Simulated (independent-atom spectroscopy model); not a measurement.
**X-ray reflectivity of ZrN / B₄C / Co / SiO₂**

Calculated: specular X-ray reflectivity by Parratt recursion with Névot-Croce roughness and Henke factors; no beam divergence or background; θ is the grazing angle of incidence, not 2θ. Photon energy 10000 eV; layers from the top.

```
layer  density (g/cm³)  thickness (nm)  roughness of its top (nm)
  ZrN             6.53            3.57                       0.91
  B₄C             2.17              23                       0.93
   Co             8.25            11.8                       0.46
 SiO₂              2.2       substrate                       0.28
```

(θ (°), log₁₀ R): (0.070, -0.01), (0.090, -0.01), (0.110, -0.02), (0.130, -0.02), (0.150, -0.03), (0.170, -0.04), (0.190, -0.10), (0.210, -0.08), (0.230, -0.06), (0.250, -0.11), (0.270, -0.35), (0.290, -0.32), (0.310, -0.20), (0.330, -0.27), (0.350, -0.61), (0.370, -1.59), (0.390, -1.09), (0.410, -1.04), (0.430, -1.32), (0.450, -1.40), (0.470, -1.36), (0.490, -1.69), (0.510, -3.12), (0.530, -1.80), (0.550, -1.41), (0.570, -1.43), (0.590, -1.78), (0.610, -2.79), (0.630, -2.99), (0.650, -2.41), (0.670, -2.52), (0.690, -2.80), (0.710, -2.55), (0.730, -2.39), (0.750, -2.54), (0.770, -2.98), (0.790, -2.89), (0.810, -2.52), (0.830, -2.44), (0.850, -2.60)

The reflectivity stays below one half from 0.35° on. Away from its ends the grid shows 8 minima deeper than 0.02 in log₁₀ R, and log₁₀ R is -2.6 at 0.85°.
